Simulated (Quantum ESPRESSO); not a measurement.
```cif
data_Cd2SeTe
_chemical_formula_sum 'Se1 Cd2 Te1'
_space_group_name_H-M_alt 'P3m1'
_space_group_IT_number 156
_space_group_name_Hall 'P 3 -2"'
_cell_length_a 4.44550
_cell_length_b 4.44550
_cell_length_c 7.26843
_cell_angle_alpha 90.000
_cell_angle_beta 90.000
_cell_angle_gamma 120.000
loop_
_atom_site_label
_atom_site_type_symbol
_atom_site_symmetry_multiplicity
_atom_site_Wyckoff_symbol
_atom_site_fract_x
_atom_site_fract_y
_atom_site_fract_z
_atom_site_occupancy
Se1 Se 1 a 0.00000 0.00000 0.12147 1
Cd1 Cd 1 a 0.00000 0.00000 0.48380 1
Cd2 Cd 1 b 0.33333 0.66667 0.01491 1
Te1 Te 1 b 0.33333 0.66667 0.62783 1
```

Cell and atoms were relaxed with PBEsol from Materials Project entry mp-1226939, within its symmetry.

### Question
What does norm-conserving PBE (stringent potentials; Quantum ESPRESSO, 120 Ry, without SOC) give for the electronic structure near the Fermi level?

### Answer
The PBE gap is direct, 0.27 eV at Γ. Spin-orbit coupling is left out, which matters for elements this heavy: edges can move by tenths of an eV. So small a PBE gap in heavy elements may be inverted, where one-shot corrections to single bands mislead.

The structure is a Materials Project entry; no match was found in the copy of COD used, and its stability was not checked.
